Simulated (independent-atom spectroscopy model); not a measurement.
Electron backscattering and penetration of LiTl₂GaF₆

Material: LiTl₂GaF₆, density 6.789 g/cm³ (from a DFT-relaxed cell). Monte Carlo simulation with 6000 electron tracks, free-atom Dirac elastic cross sections and the Joy-Luo stopping power; no straggling, secondaries or channelling.

Beam tilt 30° from the normal.

```csv
beam (keV),backscatter coefficient,mean exit energy / beam energy,depth holding 99 % of tracks (nm),median deposition depth (nm),radius holding 90 % of exits (nm)
5,0.40,0.73,170,46,87
20,0.43,0.75,1400,400,770
30,0.45,0.76,2700,770,1400
```

Run: 1.5 s of CPU time on 1 thread of Intel(R) Xeon(R) Processor @ 2.60GHz (shared host), peak memory 0.87 GiB.
